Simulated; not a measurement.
A distorted cell of Ge (diamond):

```
CELL_PARAMETERS angstrom
      0.00000     2.89216     2.89216
      2.89216     0.00000     2.89216
      2.89216     2.89216     0.00000
ATOMIC_POSITIONS crystal
  Ge 0.50000 0.50000 0.50000
  Ge 0.75000 0.75000 0.75000
```

Method: PBE-D3(BJ) (plane waves to 420 eV, PAW, scalar-relativistic). k mesh 10×10×10 (Γ-centred), Fermi-Dirac smearing 0.05 eV. The energy includes the smearing's −TS. Stress and pressure are positive under compression. Ge was relaxed with its symmetry unable to fall. The relaxation of Ge began in C2/m and ended in this group.

Question: What is the stress tensor (GPa)?

Answer: 
```
   -2.5      0.0      0.0
    0.0     -2.5      0.0
    0.0      0.0     -2.5
```
The pressure, a third of the trace, is -2.5 GPa.

Question: It is the relaxed cell scaled evenly to V/V₀ = 1.045, atoms relaxed where free. What is its energy relative to the relaxed cell?

Answer: 8 meV/atom.

(Under strain, the slope of the energy per volume gives the stress and its curvature an elastic modulus.)
